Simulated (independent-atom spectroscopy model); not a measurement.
X-ray reflectivity of WO₃ / SrTiO₃

Model calculation of the specular X-ray reflectivity by Parratt recursion with Névot-Croce roughness and Henke factors; no beam divergence or background; θ is the grazing angle of incidence, not 2θ. Photon energy 6930.3 eV; layers from the top.

```csv
layer,density (g/cm³),thickness (nm),roughness of its top (nm)
WO₃,6.57,2.11,0.3
SrTiO₃,5.12,substrate,0.16
```

```
θ (°)  log₁₀ R
  0.1    -0.02
 0.15    -0.03
  0.2    -0.04
 0.25    -0.06
  0.3    -0.08
 0.35    -0.17
  0.4    -0.76
 0.45    -1.14
  0.5    -1.42
 0.55    -1.63
  0.6    -1.81
 0.65    -1.97
  0.7    -2.11
 0.75    -2.24
  0.8    -2.36
 0.85    -2.46
  0.9    -2.56
 0.95    -2.66
    1    -2.75
 1.05    -2.84
  1.1    -2.92
 1.15    -3.01
  1.2    -3.09
 1.25    -3.16
  1.3    -3.24
 1.35    -3.32
  1.4    -3.39
 1.45    -3.47
  1.5    -3.54
 1.55    -3.61
  1.6    -3.69
 1.65    -3.76
  1.7    -3.83
 1.75    -3.91
  1.8    -3.98
 1.85    -4.06
  1.9    -4.13
 1.95    -4.20
    2    -4.28
 2.05    -4.35
  2.1    -4.42
 2.15    -4.50
  2.2    -4.57
 2.25    -4.64
  2.3    -4.70
 2.35    -4.77
  2.4    -4.83
 2.45    -4.89
  2.5    -4.94
 2.55    -4.99
  2.6    -5.04
 2.65    -5.08
  2.7    -5.12
 2.75    -5.16
  2.8    -5.19
 2.85    -5.22
  2.9    -5.25
 2.95    -5.28
    3    -5.30
 3.05    -5.33
```

The reflectivity stays below one half from 0.4° on. Away from its ends the grid shows no minima deeper than 0.02 in log₁₀ R, and log₁₀ R is -5.3 at 3.05°.
